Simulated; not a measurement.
The cell whose phonons are given is a generated cell of Te: the first start was made by placing the elements on the sites of a structure type, and the end was not matched to a known phase here, so it may be hypothetical. Known forms of Te include space group No. 152.

Phonons of a relaxed structure of Te by density-functional perturbation theory (low response-accuracy setting, no LO–TO term) at Γ and zone-boundary points with q components 0 or ½ of the primitive reciprocal vectors. Computed with PBE (plane waves to 420 eV, PAW, scalar-relativistic). Γ-centred k-mesh 18×18×18, Fermi–Dirac smearing 0.05 eV. The values are rounded to 5 cm⁻¹; in metals and narrow-gap cells they move by 10 % and more with mesh and smearing.

```yaml
crystal:
  lattice:
    - [-1.92382, 1.92382, 1.92382]
    - [1.92382, -1.92382, 1.92382]
    - [1.92382, 1.92382, -1.92382]
  atoms:
    - { symbol: Te, position: [0.00000, 0.00000, 0.00000] }
```

Space group Im-3m (No. 229), bcc (W type).

```csv
q,wavenumbers (cm⁻¹; i marks imaginary)
Γ,0 (×3)
"N (½, 0, 0)","45, 60, 100"
"H (½, ½, ½)",40i (×3)
```

Problem. What do these wavenumbers say about the structure?

Solution. It is dynamically unstable: imaginary modes at H (½, ½, ½) (40i cm⁻¹).

Problem. The atoms are displaced along the most unstable mode at H (½, ½, ½) (one member of a degenerate set) (largest move 0.15 Å) and cell and atoms are relaxed. What results?

Solution. The pattern moves Te by 1.00 (largest amplitude of each element, relative to the largest of all) and lowers the symmetry to P4/nmm (No. 129) in a cell of 2 atoms. On relaxation it does not go back: it reaches P4/nmm (No. 129), 0.20 eV/atom below the parent; volume +44.7 %.

Te is taken in the tetragonal space group P4/nmm, origin choice 1 (No. 129), Pearson symbol tP2. Cell: a = b = 4.0887 Å, c = 4.9301 Å, α = β = γ = 90.00°. Te on 2c has 4 Te at 3.030 Å. (Neighbours: up to the widest gap in distance over summed covalent radii, below 1.35, at either atom.)

No spin polarisation in the result.
